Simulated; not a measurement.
The end point of a relaxation of Pd. Space group Fm-3m (No. 225). Calculation: PBEsol (plane waves to 420 eV, PAW, scalar-relativistic).

Space group Fm-3m (No. 225); a = 5.9358 Å, b = 5.9358 Å, c = 5.9358 Å, α = 90.00°, β = 90.00°, γ = 90.00°

```
atom  site  symmetry       x       y       z
----  ----  --------  ------  ------  ------
Pd      8c      -43m  0.2500  0.2500  0.2500
Pd      4b      m-3m  0.5000  0.5000  0.5000
```
(The calculation used a cell of 3 atoms; values per cell refer to that cell.)

```yaml
volume_per_atom: 17.43 Å³
density: 10.14 g/cm³
band_gap: zero (metallic)
Density of states at the Fermi level: about 2.4 states/eV/atom (0.05 eV Fermi–Dirac broadening, 14×14×14 k-mesh)
shortest_distances: Pd–Pd 2.57 Å
k-mesh: 14×14×14
```

The calculation was run without spin polarisation, so a magnetic state was not tested.

The run could not lose the symmetry of its start, so the end can be a saddle point.

All atoms sit on sites fixed by symmetry, so only the cell could relax.

The relaxed structure here is a generated cell of Pd: the first start was made by a random draw of sites in a space group, and the end was not matched to a known phase here, so it may be hypothetical. A known form of Pd has the same space group but another cell.
